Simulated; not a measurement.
In DFT-PBEsol with PAW potentials, Ta2SiB2 in the hexagonal phase (P-6m2; Ta on 2h, Si on 1a, B on 1b, B on 1f) relaxes to a = 3.134 Å, c = 6.915 Å. Si has 6 nearest neighbours from 2.62 Å (trigonal prismatic). Against the elements it lies at -0.67 eV/atom, with no fitted shifts.

Electronic character: metallic (no gap). Gap from PBEsol with spin–orbit coupling: none (metallic).

The bulk modulus is 250 GPa. The highest mode at Γ lies at 764 cm⁻¹.

The start of the workflow was typed in or built on a structure type; neither database checked (COD, Materials Project) lists it. Whether it is the stable phase at ambient conditions was not checked. The cell was relaxed with PBEsol under the symmetry of its start; its stability against distortions is not shown here. No spin polarisation was allowed. As this level gives no gap, phonon frequencies hold no LO–TO term and depend on the k-mesh and smearing (Fermi–Dirac, 0.1 eV here). The references are the lowest solids computed at this level, not always the standard phases. Spin–orbit coupling is left out wherever it is not named.

Potentials: the earlier of the program's two PAW sets. The files were generated under PBE; for other functionals the program regenerates the frozen cores, and for LDA and PBEsol the local potential too.
